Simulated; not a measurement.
Data:

BP:
```cif
data_BP
_chemical_formula_sum 'P1 B1'
_space_group_name_H-M_alt 'P 1'
_space_group_IT_number 1
_cell_length_a 3.21631
_cell_length_b 3.21631
_cell_length_c 3.21631
_cell_angle_alpha 60.000
_cell_angle_beta 60.000
_cell_angle_gamma 60.000
loop_
_space_group_symop_operation_xyz
  'x, y, z'
loop_
_atom_site_label
_atom_site_type_symbol
_atom_site_fract_x
_atom_site_fract_y
_atom_site_fract_z
_atom_site_occupancy
P1 P 0.75000 0.75000 0.75000 1
B1 B 0.00000 0.00000 0.00000 1
```

This is the PBE-relaxed structure.

**Question.** All from PBE in a plane-wave PAW code, unless another level is named. Predict the electronic dielectric constant ε∞ (DFPT).

**Answer.** 9.16.

**Question.** What about the Bader charges?

**Answer.** P -0.46, B +0.46 e.

**Question.** And the largest static χ(2) component?

**Answer.** 25 pm/V.

**Question.** What about the Born charges (a third of the trace)?

**Answer.** P +0.49, B -0.49 e.

**Question.** Give the static dielectric constant ε0 (ions relaxed, cell fixed).

**Answer.** 9.26.

Space group F-43m (zinc blende). The PBE relaxation kept the symmetry of its start; phonons on a q-mesh show no instability.

Potentials: the later of the program's two PAW sets.
